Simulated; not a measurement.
CaO in space group P6_3/mmc (No. 194; Ca on 2d, O on 2c) at seven volumes, DFT-r²SCAN with PAW potentials, shape and atoms relaxed at each. One row is withheld.

```csv
V (Å³/atom),P (GPa),gap on the k-mesh (eV)
14.894,10.79,4.00
15.385,6.61,3.87
15.876,3.04,3.75
16.367,0.00,3.63
16.858,?,?
17.349,-4.82,3.41
17.840,-6.71,3.30
```

**Question.** Fit the shown pressures and predict the withheld one.

**Answer.** P = (3/2)B₀(x^(7/2) − x^(5/2))[1 + (3/4)(B′ − 4)(x − 1)] with x = (V₀/V)^(2/3). Least squares on the six rows gives V₀ = 16.367 Å³/atom, B₀ = 93.6 GPa, B′ = 4.26. At V = 16.858, x = 0.9805 and P = -2.60 GPa. The run itself gave -2.60 GPa.

**Question.** Do the same for the gap.

**Answer.** A parabola in y = ln(V/V₀) gives E_g = 3.63 + (-3.9)y + (0)y² eV; at y = 0.0296 that is 3.52 eV. The run gave 3.52 eV.

The start of the workflow was typed in or built on a structure type; the Crystallography Open Database copy checked does not list it. It is not the phase usual at ambient conditions (space group No. 225). The r²SCAN relaxation kept the symmetry of its start; its stability against distortions is not shown here.

Potentials: the later of the program's two PAW sets.
